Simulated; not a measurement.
Starting cell, TiS$_{2}$ (CdI2 type):

```
CELL_PARAMETERS angstrom
      6.72118     0.00000     0.00000
     -1.68029     2.91036     0.00000
      0.00000     0.00000     5.52244
ATOMIC_POSITIONS crystal
  Ti 0.00000 0.00000 0.00000
  Ti 0.50000 0.00000 0.00000
  S  0.16667 0.66667 0.25857
  S  0.66667 0.66667 0.25857
  S  0.33333 0.33333 0.74143
  S  0.83333 0.33333 0.74143
```

In this cell atom 4 (S, nearest neighbour Ti at 2.409 Å; its periodic images, 3.4 Å or more away, move with it) is moved by s along Cartesian [110], unit vector (0.707, 0.707, 0.000); all other atoms and the cell stay fixed.

Level of theory: PBE-D3(BJ) (plane waves to 420 eV, PAW, scalar-relativistic). k mesh 13×13×7 (Γ-centred), Fermi-Dirac smearing 0.05 eV. E stands for the smeared free energy. With partly filled bands, energies and forces of such displacements shift with the k mesh and the smearing. At this level the bands of TiS2 touch or barely overlap. TiS2 is run without spin polarisation. TiS2 was relaxed with its symmetry unable to fall. ΔE is measured from the undisplaced structure. The last digit holds for this mesh only.

```
s (Å)   ΔE (meV/cell)
------  -------------
-0.240          190.3
-0.192          123.7
-0.144           70.7
-0.096           32.0
-0.048            8.1
0.000             0.0
0.048             8.4
0.096            34.2
0.144            78.5
0.192           142.3
0.240           226.8
```

Task: What force constant k = d²E/ds² at s = 0 does the table give?

Result: 7.2 eV/Å². It is the second difference of the nearest points, corrected with the next pair.

Task: With k = 7.17 eV/Å² from the forces, is the well harmonic out to s = 0.240 Å?

Result: ½ks² = 206 meV/cell against the computed 227 meV/cell, so the well is stiffer than harmonic there.

(For displaced atoms, the force is minus the slope of the energy, and its curvature is a force constant, which sets phonon frequencies.)
